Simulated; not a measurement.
An input:

Input:
```yaml
crystal:
  lattice:
    - [4.7600000338, 0.0, 0.0]
    - [-2.3800000169, 4.1222809513, 0.0]
    - [0.0, 0.0, 30.0]
  periodic: [true, true, false]
  atoms:
    - { symbol: Al, position: [0.6666666667, 0.3333333333, 0.4720859] }
    - { symbol: Al, position: [0.3333333333, 0.6666666667, 0.5279141] }
    - { symbol: O, position: [0.30630005, 0.0, 0.5] }
    - { symbol: O, position: [0.0, 0.30630005, 0.5] }
    - { symbol: O, position: [0.69369995, 0.69369995, 0.5] }
kpoints:
  mp_grid: { grid: [6, 6, 1] }
hamiltonian:
  xc: r2scan
  dispersion: d4
  pseudopotentials: { kind: paw }
scf:
  occupations: { method: gaussian, width: 0.05 }
relax:
  f_tol: 0.02
  max_steps: 150
  cell: {}
output:
  eigenvalues: true
```

### Question
How many symmetry operations and irreducible k-points will the run report?

### Answer
6 operations, 7 of 36 k-points.

### Question
With a cutoff of 500 eV, how many plane waves at Γ?

### Answer
14899.

It took around 8 core-minutes (rough) on shared server cores.

The starting layer is buckled, with space group P321; it relaxed to a flat layer, P-62m. The layer was typed in or built on a layer type; whether it exists free-standing was not checked. The starting symmetry was held in the r²SCAN+D4 relaxation; whether a distortion lowers the energy is not shown.

Potentials: the later of the program's two PAW sets.

The program is a plane-wave DFT code.
